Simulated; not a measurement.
## CmNi, relaxed from a CuAu-type start to space group Pm-3m (read at 0.02 Å)

Computed with an electronic-structure code (plane waves, PAW, 420 eV cutoff): PBEsol, scalar-relativistic, collinear spin, Γ-centred 10×10×10 mesh, 0.05 eV Gaussian smearing; PAW files: the program's generated set soft_2.

```
Cm Ni
1.0
     3.33961    0.00000    0.00000
     0.00000    3.33961    0.00000
     0.00000    0.00000    3.33873
Cm Ni
1 1
Direct
  0.00000 0.00000 0.00000
  0.50000 0.50000 0.50000
```

The structure was built from a prototype; whether the compound forms in it isn't claimed.

Magnetic state: ferromagnetic, site spin moments Cm 6.56; Ni 0.15 μB.

Cell and atoms are those of this level's equilibrium.

Path: Γ–X–M–Γ–R–X | R–M, with Γ = (0.000, 0.000, 0.000), X = (0.000, 0.500, 0.000), M = (0.500, 0.500, 0.000), R = (0.500, 0.500, 0.500) in reciprocal vectors of the calculation's cell.

**Question.** Is it a metal or an insulator, and if it has a gap, where are the band edges on this path?

**Answer.** A metal: bands cross the Fermi level.

Bands as a text map, energy in eV from the Fermi level (dashes), each leg drawn with the same width, + spin up, o spin down, # both:
```
  3.71 |     o     #ooooo+o+    o   +     o +    o  o
  3.43 |    +    oo o  o o      ++              +  o 
  3.14 |      o o +o    o      +                     
  2.86 |       o         o                oo      o  
  2.57 |     +   +#++++++       +        o+      + ++
  2.29 |      + ++  + o + #     o       +o       o oo
  2.00 |  oo   ++o + o o + o   o o      o o+         
  1.71 |ooo ooooooooooooo#ooooo   oo  oooo#o   ooo#oo
  1.43 |ooooooooooooo + oo#ooooo#oooooooo#oooooo oo++
  1.14 |oo##oooooo#oo#ooooo#ooo#ooooooooo#ooooooooooo
  0.86 |++#o+   oooo   + oo#+++oo#o    oooo     o#o  
  0.57 |   +o    +  #o oo #     oo    o +      o     
  0.29 |    ++       ooo##         o   o  +      oooo
  0.00 |-----o+-+---o-------------o--o-+------o-+----
 -0.29 |       ++  #              + o o    +oo  o    
 -0.57 |      o  +                    +#+++    o     
 -0.86 |       ooo######           o o###ooo  o######
 -1.14 |    ++++++   o#o+++    +   +##+  #++#########
 -1.43 |oo+++++++#++#+ +# +##o# + oo ###++++ o+      
 -1.71 |+##oo#ooooo#+   +####+#####+######oo##oo     
 -2.00 |    +ooooooo######+     #+## ##+++ o  ###oo##
 -2.29 |++ +#+++++++++++++#+++++o#+#+######+++#++#+++
 -2.57 |+++##ooooo++++++++##+++#++#+++#+##oo+++++++++
 -2.86 | oo#+++++#########+oo o++o+   +##+++   #++###
 -3.14 |oo+   +##+#+       + o +++ +++ +++##+++   +  
 -3.43 |++++++#++++#+++++++++++  ++   ++++++   +o  ++
 -3.71 |        +++ o   oo      o         +     +o   
 -4.00 |       +   + ooo+                  +      ooo
        Γ      X      M      Γ      R      XR       M
```

Without a U the 5f levels of Cm lie too near the Fermi level, so their share of the states there, and what hangs on it, is overstated. No spin–orbit coupling, a notable omission for heavy elements. The run wasn't fully tested for a lower electronic state. Site moments are of spin, integrated over atomic spheres. Only parallel moments were tried, so the real magnetic order may be another.

The run behind this (2 atoms in its input, 2 SCF iterations) took 13 s of wall time on 4 threads (processor not recorded). The program was a development build.
